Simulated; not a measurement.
Relaxed-ion elastic tensor of SiBCN in space group R3m (No. 160; B on 3a, N on 3a, Si on 3a, C on 3a) in GPa (Voigt order), PBEsol (plane waves, PAW); density 3.35 g/cm³, 8.05 Å³ per atom.

```
  632    116   92.3  -62.5    0.0    0.0
  116    632   92.3   62.5    0.0    0.0
 92.3   92.3    552    0.0    0.0    0.0
-62.5   62.5    0.0    180    0.0    0.0
  0.0    0.0    0.0    0.0    180  -62.5
  0.0    0.0    0.0    0.0  -62.5    258
```

Task: Is the crystal mechanically stable?

Result: Yes: the smallest eigenvalue of C is 145 GPa.

Task: Work out the Voigt, Reuss and Hill averages.

Result: K_V = 269, K_R = 267, K_H = 268; G_V = 225, G_R = 203, G_H = 214 GPa.

Task: Give Young's modulus, Poisson's ratio, Pugh's ratio and the universal anisotropy index.

Result: E = 9KG/(3K + G) = 506 GPa; ν = 0.18; K/G = 1.25 (brittle by the Pugh limit of 1.75); A_U = 5G_V/G_R + K_V/K_R − 6 = 0.55.

Task: Estimate the sound speeds and the Debye temperature.

Result: v_l = √((K + 4G/3)/ρ) = 12800 m/s, v_t = √(G/ρ) = 7990 m/s, mean 8810 m/s; Θ = (h/k)(3n/4πV)^(1/3) v_m = 1310 K.

Task: How much does each axis shrink under pressure?

Result: Linear compressibilities β_i = Σ_j S_ij (j = 1 to 3): x 1.2, y 1.2, z 1.4 per TPa.

The start of the workflow was typed in or built on a structure type; neither database checked (COD, Materials Project) lists it. Whether it is the stable phase at ambient conditions was not checked. The PBEsol relaxation kept the symmetry of its start; of distortions, only those at the zone centre were tested. The volume moved by -19 % from the start of the relaxation.

Potentials: the earlier of the program's two PAW sets. The files were generated under PBE; for other functionals the program regenerates the frozen cores, and for LDA and PBEsol the local potential too.
